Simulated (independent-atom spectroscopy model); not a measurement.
# BaSrEuSbO₆: photoelectron survey

Material: BaSrEuSbO₆, density 6.32 g/cm³ (from a DFT-relaxed cell). Simulated without chemical shifts from Dirac-Slater cross sections, dipole angular factors and TPP-2M paths; analyser transmission is flat. The TPP-2M gap parameter is set to 0, which shortens the paths if the solid is an insulator. Listed are full shells bound by more than 14 eV, with kinetic energy above 150 eV and area above 1 % of the strongest (a doublet is listed only if both partners pass the cuts on binding and kinetic energy, and then whole if its stronger partner passes 1 %); Auger lines and the 2s levels of N, O and F are left out, and shallow levels are bands in real solids.

Conditions: photon energy 1486.7 eV, 60° between source and analyser.

```
binding energy (eV)  assignment  relative intensity
               14.8    Ba 5p3/2                 2.7
               17.0    Ba 5p1/2                 1.4
               20.1    Sr 4p3/2                 3.4
               21.6    Sr 4p1/2                 1.8
               22.0       Eu 5p                 5.2
               30.3       Ba 5s                 1.4
               32.0       Eu 5s                 1.8
               32.1    Sb 4d5/2                12.2
               33.3    Sb 4d3/2                 8.5
               38.9       Sr 4s                 2.0
               89.9    Ba 4d5/2                22.1
               92.6    Ba 4d3/2                15.4
               95.6       Sb 4p                18.7
              127.7    Eu 4d5/2                35.7
              133.0    Eu 4d3/2                24.8
              134.2    Sr 3d5/2                18.3
              136.0    Sr 3d3/2                12.6
              153.2       Sb 4s                 5.4
              178.6    Ba 4p3/2                16.9
              192.0    Ba 4p1/2                 8.2
              253.5       Ba 4s                 6.8
              257.0    Eu 4p3/2                22.1
              270.0    Sr 3p3/2                25.7
              280.3    Sr 3p1/2                13.2
              284.0    Eu 4p1/2                10.1
              358.7       Sr 3s                10.7
              360.0       Eu 4s                 8.3
              528.2    Sb 3d5/2                76.8
              532.0        O 1s                87.2
              537.5    Sb 3d3/2                52.8
              766.4    Sb 3p3/2                39.1
              780.5    Ba 3d5/2                96.3
              795.7    Ba 3d3/2                65.5
              812.7    Sb 3p1/2                18.0
              940.0       Sb 3s                11.4
             1063.0    Ba 3p3/2                32.2
             1127.5    Eu 3d5/2               100.0
             1137.0    Ba 3p1/2                13.0
             1158.6    Eu 3d3/2                65.2
             1293.0       Ba 3s                 6.9
```

**Question.** How do the shares of the listed intensity compare with the atomic fractions?

**Answer.** Ba: 29.5 % of the intensity, 10.0 % of the atoms; Eu: 27.9 % of the intensity, 10.0 % of the atoms; Sb: 24.8 % of the intensity, 10.0 % of the atoms; Sr: 9.0 % of the intensity, 10.0 % of the atoms; O: 8.9 % of the intensity, 60.0 % of the atoms. Subshell cross sections and mean free paths differ from peak to peak.
